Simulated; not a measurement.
An input:

Input:
```yaml
crystal:
  lattice:
    - [3.6403033803, 0.0, 0.0]
    - [0.0, 3.6403033803, 0.0]
    - [0.0, 0.0, 8.0635800779]
  atoms:
    - { symbol: Zr, position: [0.0, 0.5, 0.725281424] }
    - { symbol: Zr, position: [0.5, 0.0, 0.274718576] }
    - { symbol: Ge, position: [0.5, 0.5, 0.0] }
    - { symbol: Ge, position: [0.0, 0.0, 0.0] }
    - { symbol: S, position: [0.0, 0.5, 0.3784117613] }
    - { symbol: S, position: [0.5, 0.0, 0.6215882387] }
kpoints:
  mp_grid: { grid: [11, 11, 5] }
  band_path:
    path:
      - [[0.0, 0.0, 0.0], [0.0, 0.5, 0.0], [0.5, 0.5, 0.0], [0.0, 0.0, 0.0], [0.0, 0.0, 0.5], [0.0, 0.5, 0.5], [0.5, 0.5, 0.5], [0.0, 0.0, 0.5]]  # Γ-X-M-Γ-Z-R-A-Z
      - [[0.0, 0.5, 0.0], [0.0, 0.5, 0.5]]  # X-R
      - [[0.5, 0.5, 0.0], [0.5, 0.5, 0.5]]  # M-A
    npoints: 12
hamiltonian:
  xc: r2scan
  pseudopotentials: { kind: paw }
scf:
  n_extra_bands: 12
  convergence: { dr2_threshold: 0.0000000001 }
  occupations: { method: gaussian, width: 0.05 }
checkpoint: { write: metal.run }
output:
  forces: true
  stress: true
  eigenvalues: true
  cutoff_correction: 700 eV
  dos:
    e_range: [-15.0, 12.0]
    de: 0.05
    nscf_kmesh: { grid: [17, 17, 8] }
    projected: { site_lists: { cell: [Ge, S, Zr] } }
```

### Question
How many symmetry operations and irreducible k-points will the run report?

### Answer
16 operations, 63 of 605 k-points.

### Question
With a cutoff of 500 eV, how many plane waves at Γ?

### Answer
2709.

It took 151 core-seconds on shared server cores, so the timing is only rough.

Space group P4/nmm. The workflow started from a Materials Project entry (that database holds measured and hypothetical structures alike); the Crystallography Open Database files this formula in space group No. 129, but the cells were not matched. Whether it is the stable phase at ambient conditions was not checked. The cell was relaxed with r²SCAN under the symmetry of its start; whether a distortion lowers the energy is not shown. No spin polarisation was allowed.

Potentials: the later of the program's two PAW sets.

The program is a plane-wave DFT code.
